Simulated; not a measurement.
Vacancy hop by nudged elastic band: Ba$_{3}$PbO

input.yaml:

```yaml
crystal:
  lattice:
    - [5.572342, 0.0, 0.0]
    - [0.0, 5.572342, 0.0]
    - [0.0, 0.0, 11.144684]
  atoms:
    - { symbol: Pb, position: [0.49589444, 0.49352282, 0.24946424] }
    - { symbol: Ba, position: [0.49573549, 0.0017914, -0.00010343] }
    - { symbol: Ba, position: [-0.00199391, 0.50249444, 0.00072604] }
    - { symbol: Ba, position: [0.00381201, -0.00552829, 0.2510226] }
    - { symbol: O, position: [-0.00465605, 0.00367054, -0.00315899] }
    - { symbol: Pb, position: [0.49871903, 0.50240804, 0.74996439] }
    - { symbol: Ba, position: [0.50603955, 0.00078959, 0.49717469] }
    - { symbol: Ba, position: [-0.00262688, 0.50065941, 0.5003409] }
    - { symbol: O, position: [-0.0042362, -0.00365922, 0.49895101] }
kpoints:
  mp_grid: { grid: [3, 3, 2] }
magnetization:
  spin_polarized: false
scf:
  occupations: { method: gaussian, width: 0.1 }
hamiltonian:
  pseudopotentials: { kind: paw }
  xc: pbe
basis:
  ecutwfc: 420
neb:
  images: 5
  relax_end_points: true
  climbing: true
  f_tol: 0.05
  max_iterations: 40
  order_check: false
  final_atoms:
    - { symbol: Pb, position: [0.49589444, 0.49352282, 0.24946424] }
    - { symbol: Ba, position: [-0.00070006, 0.00409411, -0.25031656] }
    - { symbol: Ba, position: [-0.00199391, 0.50249444, 0.00072604] }
    - { symbol: Ba, position: [0.00381201, -0.00552829, 0.2510226] }
    - { symbol: O, position: [-0.00465605, 0.00367054, -0.00315899] }
    - { symbol: Pb, position: [0.49871903, 0.50240804, 0.74996439] }
    - { symbol: Ba, position: [0.50603955, 0.00078959, 0.49717469] }
    - { symbol: Ba, position: [-0.00262688, 0.50065941, 0.5003409] }
    - { symbol: O, position: [-0.0042362, -0.00365922, 0.49895101] }
```

Launch command:

```bash
dft run input.yaml --threads 4 --pin off --max-ram 8192MiB --backend cpu --events-out ev --progress --plain --runs-dir out
```

Origin of the cell: a database entry, scaled a little.

The cell is 1×1×2 cells of Ba3PbO with one Ba taken out; atom 2 (Ba) hops into the empty site, 3.93 Å away before the end points are relaxed. All atoms were shaken by about 0.02 Å first.

Output (shortened):

```
Warning: neb: disabling space-group detection — the band's intermediate images generally break the endpoint symmetry, so no spatial operation reduces the k-mesh or symmetrises the density, ex […]
Pseudopotentials: kind: paw
Pseudopotential: Pb, paw, valence charge 14, recommended cutoff 420 eV (normal), Pb.paw
Pseudopotential: Ba, paw, valence charge 10, recommended cutoff 420 eV (normal), Ba.paw
Pseudopotential: O, paw, valence charge 6, recommended cutoff 420 eV (normal), O.paw
Functional definition: PBE
  exchange = pbe_x(kappa = kappa, mu = beta*pi^2/3)
  correlation = pbe_c(beta = beta)
parallel-image band execution: 4 concurrent image workers
NEB image 0
Crystal: 9 atoms, lattice volume = 346.054 Å³
Basis set: ecut = 420 eV, 6801 PW (Γ), exchange–correlation on 80×80×150 points (8 copies of the dense FFT grid, shifted against one another)
[… 9 lines left out …]
Initial density: superposition of atomic densities (neutral atoms: chi_scale 0, normalization atom), corrected by the library's trained network
Functional: x = pbe(κ = 0.804, μ = 0.219515), c = pbe(β = 0.066725)
SCF iter   1: F=—  HF=-54701.775984 eV  Δρ=2.52e-3  dr2=2.15e-1
SCF iter   2: F=—  HF=-54701.763085 eV  Δρ=2.38e-3  dr2=4.32e-2  defer=3
SCF iter   3: F=—  HF=-54701.767123 eV  Δρ=4.03e-3  dr2=6.17e-2  defer=3
[… 4 lines left out …]
SCF iter   8: F=—  HF=-54701.756664 eV  Δρ=1.88e-5  dr2=7.22e-6  defer=8
SCF iter   9: F=—  HF=-54701.756664 eV  Δρ=7.43e-6  dr2=6.36e-7  defer=8
SCF iter  10: F=-54701.756664 eV  HF=-54701.756664 eV  Δρ=2.42e-6  dr2=4.26e-8
NEB iter   1: max|band force component| = 7.118e-1 eV/Å  barrier→ = 0.5041 eV  barrier← = 0.4228 eV  Δτ_max = 0.2000 Å  (71 SCF iters)
NEB iter   2: max|band force component| = 8.343e-1 eV/Å  barrier→ = 0.5091 eV  barrier← = 0.4278 eV  Δτ_max = 0.1012 Å  (51 SCF iters)
NEB iter   3: max|band force component| = 2.351e-1 eV/Å  barrier→ = 0.4050 eV  barrier← = 0.3237 eV  CI = image 3  Δτ_max = 0.2000 Å  (46 SCF iters)
NEB iter   4: max|band force component| = 2.755e-1 eV/Å  barrier→ = 0.4260 eV  barrier← = 0.3447 eV  CI = image 3  Δτ_max = 0.0993 Å  (44 SCF iters)
NEB iter   5: max|band force component| = 1.502e-1 eV/Å  barrier→ = 0.4243 eV  barrier← = 0.3430 eV  CI = image 3  Δτ_max = 0.1555 Å  (42 SCF iters)
NEB iter   6: max|band force component| = 3.596e-1 eV/Å  barrier→ = 0.4231 eV  barrier← = 0.3418 eV  CI = image 3  Δτ_max = 0.0784 Å  (41 SCF iters)
NEB iter   7: max|band force component| = 4.297e-2 eV/Å  barrier→ = 0.4227 eV  barrier← = 0.3414 eV  CI = image 3  Δτ_max = 0.0000 Å  (37 SCF iters)
--- NEB band (7 images, 7 band iterations, 332 SCF iterations, 251 more in tests of the images' electronic states and relaxations of end points) ---
  forward barrier  = 0.422715 eV
  backward barrier = 0.341404 eV
  lagrangian_above_aufbau_ev (what the smearing adds, to first order; not taken off the barriers): saddle image -0.020681 eV, end points -0.036090 and -0.012725 eV
  climbing image's point = of an order that was not read
  energies are F+E_penalty+E_count in eV, relative to image 0
  image     s (Å)  Δ vs image 0  max|band force component| (eV/Å)
      0    0.0000      0.000000                                 —
      1    0.7043      0.073979                          4.297e-2
      2    1.4121      0.282901                          2.031e-2
  *   3    2.1200      0.422715                          2.013e-2
      4    2.6404      0.332027                          2.503e-2
      5    3.1609      0.157674                          1.370e-2
      6    3.6815      0.081311                                 —
```

The converged band:

```json
{"image": "0", "path over all atoms (Å)": "0.00", "ΔF (eV)": "0.000", "Ba x": "2.90", "y": "-0.04", "z (Å)": "-0.27"}
{"image": "1", "path over all atoms (Å)": "0.70", "ΔF (eV)": "0.074", "Ba x": "2.43", "y": "-0.02", "z (Å)": "-0.56"}
{"image": "2", "path over all atoms (Å)": "1.41", "ΔF (eV)": "0.283", "Ba x": "2.03", "y": "-0.02", "z (Å)": "-0.96"}
{"image": "3", "path over all atoms (Å)": "2.12", "ΔF (eV)": "0.423", "Ba x": "1.56", "y": "-0.03", "z (Å)": "-1.41"}
{"image": "4", "path over all atoms (Å)": "2.64", "ΔF (eV)": "0.332", "Ba x": "1.15", "y": "-0.02", "z (Å)": "-1.75"}
{"image": "5", "path over all atoms (Å)": "3.16", "ΔF (eV)": "0.158", "Ba x": "0.74", "y": "-0.02", "z (Å)": "-2.04"}
{"image": "6", "path over all atoms (Å)": "3.68", "ΔF (eV)": "0.081", "Ba x": "0.38", "y": "-0.02", "z (Å)": "-2.22"}
```

Relaxed start, forces in eV/Å:

```xyz
9
Lattice="5.572 0.000 0.000 0.000 5.572 0.000 0.000 0.000 11.145" Properties=species:S:1:pos:R:3:forces:R:3 pbc="T T T" image=0
Pb    2.764    2.784    2.779    0.001    0.000    0.000
Ba    2.900   -0.037   -0.272    0.000    0.000    0.002
Ba    0.037    2.672   -0.269    0.002   -0.001   -0.002
Ba    0.009   -0.002    2.779    0.000    0.000    0.000
O    -0.204    0.186    0.205   -0.001    0.000    0.001
Pb    2.831    2.784    8.352   -0.001    0.000    0.000
Ba    2.901    0.033    5.830   -0.001    0.000   -0.002
Ba    0.037    2.896    5.828    0.002    0.000    0.002
O    -0.204   -0.192    5.353   -0.001    0.001   -0.001
```

Highest image (3), forces in eV/Å:

```xyz
9
Lattice="5.572 0.000 0.000 0.000 5.572 0.000 0.000 0.000 11.145" Properties=species:S:1:pos:R:3:forces:R:3 pbc="T T T" image=3
Pb    2.817    2.780    3.082    0.008   -0.004   -0.001
Ba    1.559   -0.027   -1.415   -0.007    0.002    0.011
Ba   -0.849    2.660    0.047    0.001    0.010   -0.011
Ba    0.205   -0.038    2.692   -0.013   -0.002    0.008
O    -0.188    0.280    0.149    0.005   -0.011   -0.001
Pb    2.969    2.750    8.057    0.000    0.001    0.001
Ba    3.032   -0.020    5.635    0.019   -0.002   -0.003
Ba    0.148    2.773    5.701    0.004   -0.013   -0.009
O    -0.007   -0.029    5.244   -0.018    0.019    0.004
```

Relaxed end, forces in eV/Å:

```xyz
9
Lattice="5.572 0.000 0.000 0.000 5.572 0.000 0.000 0.000 11.145" Properties=species:S:1:pos:R:3:forces:R:3 pbc="T T T" image=6
Pb    2.965    2.772    3.235   -0.003    0.003    0.008
Ba    0.381   -0.024   -2.220   -0.002    0.000   -0.002
Ba   -1.487    2.528    0.042    0.000    0.003    0.002
Ba    0.327   -0.023    2.491   -0.001    0.000   -0.002
O    -0.347    0.369    0.028    0.006   -0.006   -0.001
Pb    3.005    2.746    7.908   -0.002    0.003    0.001
Ba    3.091   -0.031    5.535    0.000   -0.001    0.000
Ba    0.215    2.709    5.537    0.000   -0.003   -0.001
O     0.154    0.089    5.241    0.003    0.001   -0.005
```

Barrier of this path: 0.42 eV forwards, 0.34 eV backwards, after 7 band iterations.

Caveats: no spin, though holes on the anions or broken bonds may carry moments; no spin-orbit coupling, though heavy elements are present; the k mesh is coarse if the cell is a metal; a small cell with a neutral vacancy and no spin, whose shape can make like sites unlike; the cell is held at a rescaled volume, and strain moves barriers; the hop was drawn among near neighbours and need not be the easiest path; few images and a loose tolerance, and neither the top nor the ends were tested for their order; another atom moves far along the path.

It ran for 3.9 min on 4 threads of Intel(R) Xeon(R) 6975P-C (Granite Rapids), with other jobs on the host, peak memory 1.7 GiB, from the program's own first density.
